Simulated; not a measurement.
Starting cell, Mg2Sn (antifluorite type, space group Fm-3m):

```xyz
3
Lattice="0.0000 3.4081 3.4081 3.4081 0.0000 3.4081 3.4081 3.4081 0.0000" Properties=species:S:1:pos:R:3 pbc="T T T"
Sn     0.0000     0.0000     0.0000
Mg     1.7040     1.7040     1.7040
Mg     5.1121     5.1121     5.1121
```

In this cell atom 1 (Sn, nearest neighbour Mg at 2.951 Å; its periodic images, 4.8 Å or more away, move with it) is moved by s along Cartesian x, unit vector (1.000, 0.000, 0.000); all other atoms and the cell stay fixed.

All values below come from PBE (plane waves to 420 eV, PAW, scalar-relativistic). k mesh 10×10×10 (Γ-centred), Fermi-Dirac smearing 0.05 eV. E stands for the smeared free energy. With partly filled bands, energies and forces of such displacements shift with the k mesh and the smearing. At this level the bands of Mg2Sn touch or barely overlap; measurements give the solid a gap. Mg2Sn was relaxed with its symmetry unable to fall. The zero of ΔE is the undisplaced structure. The last digit holds for this mesh only.

```tsv
s (Å)	ΔE (meV/cell)
-0.890	1462.0
-0.712	990.4
-0.534	579.1
-0.356	263.7
-0.178	66.9
0.000	0.0
0.178	66.9
0.356	263.7
0.534	579.1
0.712	990.4
0.890	1462.0
```

**Question.** What force constant k = d²E/ds² at s = 0 does the table give?

**Answer.** 4.2 eV/Å². It is the second difference of the nearest points, corrected with the next pair.

**Question.** With k = 4.24 eV/Å² from the forces, is the well harmonic out to s = 0.890 Å?

**Answer.** ½ks² = 1680 meV/cell against the computed 1462 meV/cell, so the well is softer than harmonic there.

(For displaced atoms, the force is minus the slope of the energy, and its curvature is a force constant, which sets phonon frequencies.)
